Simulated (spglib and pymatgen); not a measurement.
Space group P6/mmm (No. 191); a = 4.986 Å, b = 4.986 Å, c = 4.052 Å, α = 90.00°, β = 90.00°, γ = 120.00°

```json
[
 {"atom": "Tb", "site": "1a", "symmetry": "6/mmm", "x": "0.0000", "y": "0.0000", "z": "0.0000"},
 {"atom": "Cu", "site": "3g", "symmetry": "mmm", "x": "0.5000", "y": "0.5000", "z": "0.5000"},
 {"atom": "Cu", "site": "2c", "symmetry": "-6m2", "x": "0.3333", "y": "0.6667", "z": "0.0000"}
]
```

Problem. How many optical modes are there at Γ, of which symmetry, and which show in IR and Raman spectra?

Solution. Point group 6/mmm, 6 atoms in the primitive cell, 18 modes. Γ = B1g + E2g + 3A2u + B1u + B2u + 4E1u + E2u. Acoustic: A2u + E1u. IR active: 2A2u + 3E1u. Raman active: E2g. Silent: B1g + B1u + B2u + E2u. (Labels as in phonopy's character tables, standard setting.)

Problem. Which tensor components does the point group allow?

Solution. 
| Quantity | Result |
|---|---|
| Point group | 6/mmm |
| Centre of inversion | yes |
| Chiral (Sohncke) group | no |
| Spontaneous polarisation | forbidden |
| Dielectric tensor | 2 independent; non-zero ε11, ε22, ε33 |
| Piezoelectric tensor | all zero |
| Elastic tensor | 5 independent; non-zero C11, C12, C13, C22, C23, C33, C44, C55, C66 |

(Cartesian frame: a along x, b in the xy plane; Voigt indices.)

The structure is the DFT-relaxed one (GGA, GGA+U or r2SCAN) of Materials Project entry mp-11363. Worked out with spglib and pymatgen to 0.01 Å.
